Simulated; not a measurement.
Consider the following.

BaZrO$_{3}$:
```cif
data_BaO3Zr
_chemical_formula_sum 'O3 Ba1 Zr1'
_space_group_name_H-M_alt 'Pm-3m'
_space_group_IT_number 221
_space_group_name_Hall '-P 4 2 3'
_cell_length_a 4.20497
_cell_length_b 4.20497
_cell_length_c 4.20497
_cell_angle_alpha 90.000
_cell_angle_beta 90.000
_cell_angle_gamma 90.000
loop_
_atom_site_label
_atom_site_type_symbol
_atom_site_symmetry_multiplicity
_atom_site_Wyckoff_symbol
_atom_site_fract_x
_atom_site_fract_y
_atom_site_fract_z
_atom_site_occupancy
O1 O 3 c 0.00000 0.50000 0.50000 1
Ba1 Ba 1 a 0.00000 0.00000 0.00000 1
Zr1 Zr 1 b 0.50000 0.50000 0.50000 1
```

This is the r²SCAN-relaxed structure.

Question: All from r²SCAN in a plane-wave PAW code, unless another level is named. Give the Born charges (a third of the trace).

Answer: O -2.91, Ba +2.71, Zr +6.01 e.

Question: Next, the electronic dielectric constant ε∞ (DFPT)?

Answer: 4.48.

Question: Predict the static dielectric constant ε0 (ions relaxed, cell fixed).

Answer: 54.1.

Symmetry was held in the r²SCAN relaxation; phonons on a q-mesh show weakly imaginary modes. The run is not spin-polarised. Spin–orbit coupling is left out wherever it is not named.

Potentials: the later of the program's two PAW sets.
